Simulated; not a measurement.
YN:
```yaml
crystal:
  lattice:
    - [0.00000, 2.44789, 2.44789]
    - [2.44789, 0.00000, 2.44789]
    - [2.44789, 2.44789, 0.00000]
  atoms:
    - { symbol: Y, position: [0.50000, 0.50000, 0.50000] }
    - { symbol: N, position: [0.00000, 0.00000, 0.00000] }
```

Relaxed with r²SCAN. Special points in fractions of this cell's reciprocal vectors: Γ (0.000, 0.000, 0.000); X (0.500, 0.000, 0.500); U (0.625, 0.250, 0.625); K (0.375, 0.375, 0.750); L (0.500, 0.500, 0.500); W (0.500, 0.250, 0.750).

Question: List the band energies nearest the valence-band maximum at these points for r²SCAN in a plane-wave PAW code.

Answer: In eV from the valence-band maximum; about four levels below and three above (degenerate sets whole), none deeper than 8.9 eV; points with the same levels are listed once.

| k | below | above |
|---|---|---|
| Γ | 0.00 0.00 0.00 | 3.55 3.55 3.55 |
| X | -1.53 -0.40 -0.40 | 0.58 7.31 7.73 |
| U | -2.17 -1.60 -1.34 | 2.86 6.78 7.50 |
| L | -4.05 -2.28 -2.28 | 6.21 6.85 6.85 |
| W | -2.18 -1.53 -1.53 | 4.44 4.44 7.78 |

Space group Fm-3m (rock salt). The r²SCAN relaxation kept the symmetry of its start. The run is not spin-polarised. Spin–orbit coupling is left out wherever it is not named.

Potentials: the later of the program's two PAW sets.
